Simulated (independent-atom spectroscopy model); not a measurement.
# X-ray reflectivity of Al / SiC

Calculated: specular X-ray reflectivity by Parratt recursion with Névot-Croce roughness and Henke factors; no beam divergence or background; θ is the grazing angle of incidence, not 2θ. Photon energy 6930.3 eV; layers from the top.

```
layer  density (g/cm³)  thickness (nm)  roughness of its top (nm)
   Al             2.61            18.2                       0.69
  SiC             3.21       substrate                       0.29
```

(θ (°), log₁₀ R): (0.100, -0.01), (0.150, -0.01), (0.200, -0.02), (0.250, -0.04), (0.300, -0.49), (0.350, -1.15), (0.400, -1.40), (0.450, -1.96), (0.500, -2.56), (0.550, -2.44), (0.600, -2.38), (0.650, -2.56), (0.700, -2.97), (0.750, -3.43), (0.800, -3.32), (0.850, -3.17), (0.900, -3.24), (0.950, -3.55), (1.000, -4.06), (1.050, -4.13), (1.100, -3.86), (1.150, -3.81), (1.200, -3.99), (1.250, -4.45), (1.300, -4.93), (1.350, -4.57), (1.400, -4.36), (1.450, -4.41), (1.500, -4.73), (1.550, -5.43), (1.600, -5.46), (1.650, -4.97), (1.700, -4.86), (1.750, -5.03), (1.800, -5.54), (1.850, -6.73), (1.900, -5.73), (1.950, -5.37), (2.000, -5.37), (2.050, -5.66), (2.100, -6.51), (2.150, -6.87), (2.200, -5.98), (2.250, -5.78), (2.300, -5.89), (2.350, -6.33), (2.400, -7.35), (2.450, -6.70), (2.500, -6.27), (2.550, -6.21)

The reflectivity stays below one half from 0.3° on. Away from its ends the grid shows 8 minima deeper than 0.02 in log₁₀ R, and log₁₀ R is -6.2 at 2.55°.
